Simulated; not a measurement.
CuCl:
```
CELL_PARAMETERS angstrom
      0.00000     2.64496     2.64496
      2.64496     0.00000     2.64496
      2.64496     2.64496     0.00000
ATOMIC_POSITIONS crystal
  Cu 0.00000 0.00000 0.00000
  Cl 0.75000 0.75000 0.75000
```

Relaxed with PBEsol. Special points in fractions of this cell's reciprocal vectors: Γ (0.000, 0.000, 0.000); X (0.500, 0.000, 0.500); U (0.625, 0.250, 0.625); K (0.375, 0.375, 0.750); L (0.500, 0.500, 0.500); W (0.500, 0.250, 0.750).

Q: List the band energies nearest the valence-band maximum at these points for the unnamed program at the PBEsol level (PAW).

A: In eV from the valence-band maximum; about four levels below and three above (degenerate sets whole), none deeper than 8.9 eV; … stands for higher levels left out; points with the same levels are listed once.

```json
[
 {"k": "Γ", "below": "-1.76 -1.76 0.00 0.00 0.00", "above": "0.55 …"},
 {"k": "X", "below": "-1.63 -1.54 -1.31 -1.31", "above": "3.24 4.48 9.01"},
 {"k": "U", "below": "-1.68 -1.59 -1.22 -1.05", "above": "4.09 5.27 8.12"},
 {"k": "L", "below": "-1.68 -1.68 -1.61 -0.67 -0.67", "above": "2.90 6.97 …"},
 {"k": "W", "below": "-1.86 -1.55 -1.32 -0.94", "above": "4.96 5.50 7.46"}
]
```

Space group F-43m (zinc blende). The PBEsol relaxation kept the symmetry of its start. No spin polarisation was allowed.

Potentials: the earlier of the program's two PAW sets. The files were generated under PBE; for other functionals the program regenerates the frozen cores, and for LDA and PBEsol the local potential too.
